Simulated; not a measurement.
Input file of a DFT run on NaCmO2 with the program:

```yaml
crystal:
  lattice:
    - [1.7647500994, 1.0188789449, 6.4067162855]
    - [-1.7647500994, 1.0188789449, 6.4067162855]
    - [0.0, -2.0377578899, 6.4067162855]
  atoms:
    - { symbol: Na, position: [0.5, 0.5, 0.5] }
    - { symbol: Cm, position: [0.0, 0.0, 0.0], spin: 7.0 }
    - { symbol: O, position: [0.2667, 0.2667, 0.2667] }
    - { symbol: O, position: [0.7333, 0.7333, 0.7333] }
basis:
  ecutwfc: 420
  ecutrho_ratio: 4
kpoints:
  mp_grid: { grid: [6, 6, 6] }
hamiltonian:
  xc: pbe
scf:
  occupations: { method: gaussian, width: 0.05 }
  lower_state_search: "off"
output:
  forces: true
  stress: true
  eigenvalues: true
  populations: true
magnetization:
  spin_polarized: true
relax:
  f_tol: 0.04
  max_steps: 40
  cell: { stress_tol: 0.4, fix: [volume] }
checkpoint:
  read: start.run
```

The folder start.run holds the converged state of an earlier run on the same cell; the run starts from that state's density and uses only the symmetry operations that the state has.

This is a trial structure made by placing the elements on a prototype's sites, so it needn't be the stable form.

Problem. What will the run give?

Solution. Energy lowered by 31.5 meV/atom, pressure -6.1 GPa, gap on the mesh 0.97 eV, site spin moments Cm 6.39 μB (PBE, scalar-relativistic).

Output, machine lines left out:

```
Pseudopotentials: kind: paw
Pseudopotential: Na, paw, valence charge 9, recommended cutoff 420 eV (normal), Na.paw
Pseudopotential: Cm, paw, valence charge 18, recommended cutoff 420 eV (normal), Cm.paw
Pseudopotential: O, paw, valence charge 6, recommended cutoff 420 eV (normal), O.paw
Crystal: 4 atoms, lattice volume = 69.118 Å³
Basis set: ecut = 420 eV, 1323 PW (Γ), FFT grids on a1−a3, a2−a3, a3, exchange–correlation on 48×48×90 points (8 copies of the dense FFT grid, shifted against one another)
Bands: 28, of which v1, the nominal top of the filled ones, is band 20 counted from 1 (19 counted from 0)
Symmetry: 12 space group operations
Space group: R-3m (ITA 166), of the structure as read, at distance tolerance 4.1e-5 Å
Magnetic group: BNS 166.97 (UNI 1327), of the structure as read, at distance tolerance 4.1e-5 Å
k-points: 32 of 216
Initial density: read from a saved state, or passed on in memory by an earlier SCF of this step, an earlier step, the calling program or the single point that the run made first
Starting moments: Σ|m| = 7 μB on 1 of 4 sites; this step starts from the density that it was given
Initial wavefunctions: pseudopotential atomic-orbital guess
Functional: x = pbe(κ = 0.804, μ = 0.21951), c = pbe(β = 0.06672)
iter 1 solved again at ethr=4.15e-8 eV; its pass at ethr=3.10e-3 eV (dr2=1.62e-5 eV) is discarded
```

SCF trace (energy estimate counted from the last row; the run made several SCF loops, for ionic steps, more bands or searches for a lower state, numbered loop.iteration):
| iteration | ΔE (eV) | density residual (eV) | M (μB) |
| --- | --- | --- | --- |
| 1.1 | 0.126 | 1.25e-8 | 7.000 |
| 1.2 | 0.126 | 7.89e-9 | 7.000 |
| 2.1 | 0.023 | 5.59e-3 | 7.000 |
| 2.2 | 0.017 | 2.83e-3 | 7.000 |
| 2.3 | 0.009 | 8.43e-4 | 7.000 |
| 2.4 | 0.009 | 5.63e-5 | 7.000 |
| 2.5 | 0.009 | 9.07e-6 | 7.000 |
| 2.6 | 0.009 | 1.24e-6 | 7.000 |
| 2.7 | 0.009 | 1.67e-7 | 7.000 |
| 3.1 | 0.005 | 9.74e-4 | 7.000 |
| 3.2 | 0.005 | 4.28e-4 | 7.000 |
| 3.3 | 4.9e-03 | 7.28e-5 | 7.000 |
| 3.4 | 4.9e-03 | 7.37e-6 | 7.000 |
| … | … | … | … |
| 5.3 | 2.2e-05 | 1.17e-6 | 7.000 |
| 5.4 | -5.0e-06 | 3.00e-8 | 7.000 |
| 5.5 | 0.000 | 1.10e-8 | 7.000 |
| 5.6 | 0.000 | 1.52e-9 | 7.000 |

```
SCF converged after 6 iterations
Magnetization: 7.0000 μB (23.0000 up, 16.0000 down)
Absolute magnetization: 7.0001 μB (∫|ρ↑−ρ↓|, with the PAW one-centre terms)
Per-site moments (μB) at R_I (Å): [(0.00390, 1.14105), (6.39117, 1.00095), (0.02781, 1.00095), (0.02781, 1.00095)]
Free energy (F): -18820.502051 eV
E sigma→0 (E₀):  -18820.502051 eV
Fermi energy:    9.081336 eV
--- Per-component energies (eV) ---
  E_band       = -232.224295
  E_kinetic    = 824.256133
  E_local      = -4044.738522  (includes V_loc(G=0)·N_el)
  E_nonlocal   = 995.439467
  E_hartree    = 1507.361307
  E_xc         = -362.968210
  E_vxc        = -430.984936  (∫ρ·V_xc dr)
  E_paw        = -14486.219538  (= ΣΔE_a)
  E_vpaw       = -590.924222  (= ΣTr[D̂ρ^β])
  E_aug_tail   = 0.004744  (compensation charges beyond the density's cutoff)
  E_ewald      = -3253.637431
  E_smearing   =  0.000000  (= −TS)
--- Forces (eV/Å), atoms counted from 1 ---
  atom   1  Na     0.00000000     0.00000000     0.00000000
  atom   2  Cm     0.00000000     0.00000000     0.00000000
  atom   3  O      0.00000000     0.00000000     0.00222387
  atom   4  O      0.00000000     0.00000000    -0.00222387
--- Stress (GPa, compression-positive) ---
       -5.944581       0.000000       0.000000
        0.000000      -5.944581       0.000000
        0.000000       0.000000      -6.326909
  P = ⅓ Tr σ = -6.0720 GPa (-60.720 kbar)
--- Relaxed structure (4 steps of the walk, 4 accepted, 1 SCFs on fresh bases) ---
  F+E_penalty+E_count = -18820.50205098 eV   max|allowed force component| = 2.224e-3 eV/Å   (the final SCF, on the basis selected at the relaxed cell)
  cell:  # Å, volume = 69.1182 Å³
    - [1.81649, 1.04875, 6.04693]
    - [-1.81649, 1.04875, 6.04693]
    - [0.00000, -2.09750, 6.04693]
  atoms:
    - { symbol: Na, position: [0.50000, 0.50000, 0.5] }
    - { symbol: Cm, position: [0.00000, 0.00000, 0.00000] }
    - { symbol: O, position: [0.26608, 0.26608, 0.26608] }
    - { symbol: O, position: [0.73392, 0.73392, 0.73392] }
--- Löwdin populations: 4 sites ---
  site symbol       q [e]    m [muB]
     0     Na      8.2508     0.0039
     1     Cm     17.1974     6.9185
     2      O      6.7159     0.0323
     3      O      6.7159     0.0323
```

Semilocal functionals without a U place occupied f levels too high and empty ones too low, so gaps that touch them come out too small. Scalar-relativistic only: spin–orbit splittings of the heavy atoms' levels are missing. Site moments are of spin, integrated over atomic spheres. No antiparallel order was tried. The k-mesh is coarse, so small energy differences aren't converged.

Timing: a run of the PBE fixed-volume relaxation behind this (4 atoms in its input) needed 21 s on 2 threads (processor not recorded). The program was a development build.
